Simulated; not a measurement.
GaAs (wurtzite, P6_3mc), PBEsol (plane waves, PAW). The conduction-band minimum lies at Γ, with 1 equivalent valley. Second derivatives d²E/dk² of the lowest band at one valley (eV·Å²), along Cartesian directions:

| direction | d²E/dk² |
|---|---|
| [100] | 265.7 |
| [010] | 265.7 |
| [001] | 255.6 |
| [110] | 265.7 |
| [101] | 260.7 |
| [011] | 260.7 |

**Question.** Find the principal effective masses, the density-of-states mass and the conductivity mass.

**Answer.** Off-diagonal terms follow from H_xy = H[110] − (H_xx + H_yy)/2, and m*/mₑ = 7.620 eV·Å² over each eigenvalue: 0.029, 0.029, 0.030. One valley's DOS mass (m₁m₂m₃)^(1/3) = 0.029, conductivity mass 3/(Σ 1/mᵢ) = 0.029 mₑ.

**Question.** What effective density of states Nc follows at 300 K for parabolic valleys?

**Answer.** Nc = 2.509e19 × 1 × (0.029)^(3/2) ≈ 1.2e17 cm⁻³.

The workflow started from a Materials Project entry (that database holds measured and hypothetical structures alike); the Crystallography Open Database copy checked does not list it. It is not the phase usual at ambient conditions (space group No. 216). The cell was relaxed with PBEsol under the symmetry of its start; whether a distortion lowers the energy is not shown. Scalar-relativistic: spin–orbit coupling is off unless named, which matters more the heavier the elements.

Potentials: the earlier of the program's two PAW sets. The files were generated under PBE; for other functionals the program regenerates the frozen cores, and for LDA and PBEsol the local potential too.

Edges and masses are those of Kohn–Sham bands, whose gap is no quasiparticle gap.
